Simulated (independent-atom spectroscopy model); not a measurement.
# X-ray reflectivity of MoS₂ / V / SiO₂

Model calculation of the specular X-ray reflectivity by Parratt recursion with Névot-Croce roughness and Henke factors; no beam divergence or background; θ is the grazing angle of incidence, not 2θ. Photon energy 6930.3 eV; layers from the top.

```tsv
layer	density (g/cm³)	thickness (nm)	roughness of its top (nm)
MoS₂	4.36	1.98	0.53
V	5.5	1.59	0.53
SiO₂	2.2	substrate	0.53
```

| θ (°) | log₁₀ R |
| --- | --- |
| 0.1 | -0.02 |
| 0.15 | -0.04 |
| 0.2 | -0.06 |
| 0.25 | -0.16 |
| 0.3 | -0.71 |
| 0.35 | -0.95 |
| 0.4 | -1.14 |
| 0.45 | -1.30 |
| 0.5 | -1.44 |
| 0.55 | -1.58 |
| 0.6 | -1.71 |
| 0.65 | -1.84 |
| 0.7 | -1.97 |
| 0.75 | -2.10 |
| 0.8 | -2.23 |
| 0.85 | -2.37 |
| 0.9 | -2.51 |
| 0.95 | -2.66 |
| 1 | -2.81 |
| 1.05 | -2.97 |
| 1.1 | -3.15 |
| 1.15 | -3.33 |
| 1.2 | -3.54 |
| 1.25 | -3.77 |
| 1.3 | -4.03 |
| 1.35 | -4.35 |
| 1.4 | -4.75 |
| 1.45 | -5.32 |
| 1.5 | -6.05 |
| 1.55 | -5.64 |
| 1.6 | -5.19 |
| 1.65 | -4.94 |
| 1.7 | -4.78 |
| 1.75 | -4.69 |
| 1.8 | -4.63 |
| 1.85 | -4.60 |
| 1.9 | -4.59 |
| 1.95 | -4.60 |
| 2 | -4.62 |
| 2.05 | -4.66 |

The reflectivity stays below one half from 0.3° on. Away from its ends the grid shows 1 minimum deeper than 0.02 in log₁₀ R, and log₁₀ R is -4.7 at 2.05°.
